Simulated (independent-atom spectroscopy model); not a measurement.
X-ray reflectivity of V / ZnSe / ZnO / Fe / Si

Calculated: specular X-ray reflectivity by Parratt recursion with Névot-Croce roughness and Henke factors; no beam divergence or background; θ is the grazing angle of incidence, not 2θ. Photon energy 17479.3 eV; layers from the top.

```
layer  density (g/cm³)  thickness (nm)  roughness of its top (nm)
    V             5.85            20.2                       0.56
 ZnSe             4.95            2.91                       0.91
  ZnO              5.1            25.7                       0.97
   Fe              7.3            21.1                       0.33
   Si             2.33       substrate                        0.5
```

(θ (°), log₁₀ R): (0.060, -0.01), (0.070, -0.01), (0.080, -0.01), (0.090, -0.01), (0.100, -0.02), (0.110, -0.02), (0.120, -0.03), (0.130, -0.03), (0.140, -0.05), (0.150, -0.17), (0.160, -0.22), (0.170, -0.44), (0.180, -0.96), (0.190, -0.82), (0.200, -1.35), (0.210, -1.65), (0.220, -1.09), (0.230, -1.20), (0.240, -2.33), (0.250, -1.65), (0.260, -2.43), (0.270, -1.89), (0.280, -2.85), (0.290, -1.58), (0.300, -1.91), (0.310, -2.82), (0.320, -2.01), (0.330, -2.89), (0.340, -2.56), (0.350, -3.05), (0.360, -2.51), (0.370, -2.13), (0.380, -3.08), (0.390, -2.63), (0.400, -2.39), (0.410, -3.47), (0.420, -3.04), (0.430, -3.45), (0.440, -3.08), (0.450, -2.68), (0.460, -3.68), (0.470, -2.99), (0.480, -2.71), (0.490, -3.57), (0.500, -3.53), (0.510, -3.42), (0.520, -3.96), (0.530, -3.20), (0.540, -3.76), (0.550, -3.60), (0.560, -3.04), (0.570, -3.54), (0.580, -4.24), (0.590, -3.49), (0.600, -4.14), (0.610, -3.85), (0.620, -3.87), (0.630, -4.81), (0.640, -3.49), (0.650, -3.60)

The reflectivity stays below one half from 0.17° on. Away from its ends the grid shows 18 minima deeper than 0.02 in log₁₀ R, and log₁₀ R is -3.6 at 0.65°. Above the critical angle this step would barely resolve the fastest fringes.
